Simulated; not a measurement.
## Relaxation of Ca₅ScCd₂

The calculation used DFT PBE, scalar-relativistic, plane waves, PAW. (420 eV cutoff, 6×6×6 k-mesh, Gaussian smearing of 0.10 eV, no spin polarisation)

What was changed: 1 of 6 Ca sites taken by Sc, cell and atoms relaxed.

Command:

```bash
dft run input.yaml --threads 1 --pin off --max-ram 2560MiB --backend cpu --events-out ev --progress --plain --runs-dir out
```

Input:

```yaml
crystal:
  lattice:
    - [-5.0522925716, 5.0522925716, 0.0]
    - [0.0, 5.0522925716, -5.0522925716]
    - [-5.0522925716, 0.0, -5.0522925716]
  atoms:
    - { symbol: Ca, position: [0.0, 0.5, 0.0] }
    - { symbol: Ca, position: [0.5, 0.0, 0.5] }
    - { symbol: Sc, position: [0.5, 0.5, 0.0] }
    - { symbol: Ca, position: [0.0, 0.0, 0.5] }
    - { symbol: Ca, position: [0.5, 0.0, 0.0] }
    - { symbol: Ca, position: [0.0, 0.5, 0.5] }
    - { symbol: Cd, position: [0.5, 0.5, 0.5] }
    - { symbol: Cd, position: [0.0, 0.0, 0.0] }
basis:
  ecutwfc: 420
kpoints:
  mp_grid: { grid: [6, 6, 6] }
hamiltonian:
  xc: pbe
scf:
  occupations: { method: gaussian, width: 0.1 }
output:
  forces: true
  stress: true
  eigenvalues: true
relax:
  adjacent_minimum: "off"
  f_tol: 0.015
  max_steps: 60
  cell: { stress_tol: 0.15 }
```

F is the free energy. Steps run on the plane waves of an earlier cell, but the last one, and at times one on the way, on a freshly chosen basis, so a repeated geometry can differ a little in energy.

Steps:

```csv
step,F − F(1) (eV),largest force component (eV/Å),V (Å³/atom),P (GPa)
1,0.0000,0.000,32.241,-0.40
2,-0.0069,0.000,31.873,-0.11
3,-0.0097,0.000,31.650,0.07
4,-0.0107,0.000,31.634,0.09
5,-0.0102,0.000,31.634,0.09
```

Relaxed structure:

```cif
data_structure
_symmetry_space_group_name_H-M 'P 1'
_symmetry_Int_Tables_number 1
_cell_length_a 7.0715
_cell_length_b 7.0715
_cell_length_c 7.1593
_cell_angle_alpha 59.589
_cell_angle_beta 59.589
_cell_angle_gamma 60.823
_cell_volume 253.07
loop_
_atom_site_label
_atom_site_type_symbol
_atom_site_fract_x
_atom_site_fract_y
_atom_site_fract_z
_atom_site_occupancy
Ca1 Ca 0.00000 0.50000 0.00000 1
Ca2 Ca 0.50000 0.00000 0.50000 1
Sc1 Sc 0.50000 0.50000 0.00000 1
Ca3 Ca 0.00000 0.00000 0.50000 1
Ca4 Ca 0.50000 0.00000 0.00000 1
Ca5 Ca 0.00000 0.50000 0.50000 1
Cd1 Cd 0.50000 0.50000 0.50000 1
Cd2 Cd 0.00000 0.00000 0.00000 1
```

It takes space group I4/mmm (No. 139, tetragonal). The conventional cell has a = 7.159 Å, b = 7.159 Å, c = 9.875 Å, α = 90.00°, β = 90.00°, γ = 90.00°. Ca (site symmetry 2/m) has 2 Sc at 3.54 Å and 6 Ca at 3.54 to 3.58 Å and 4 Cd at 3.54 Å as nearest neighbours. Around Sc (site symmetry 4/mmm) lie 8 Ca at 3.54 Å and 4 Cd at 3.58 Å. Around Ca (site symmetry 4/mmm) lie 8 Ca at 3.54 Å and 4 Cd at 3.58 Å. Cd (site symmetry mmm) has 10 Ca at 3.54 to 3.58 Å and 2 Sc at 3.58 Å as nearest neighbours.

The run converged. Time: 3.9 min on 1 thread of Arm Neoverse N1, on a shared host, peak memory 0.71 GiB.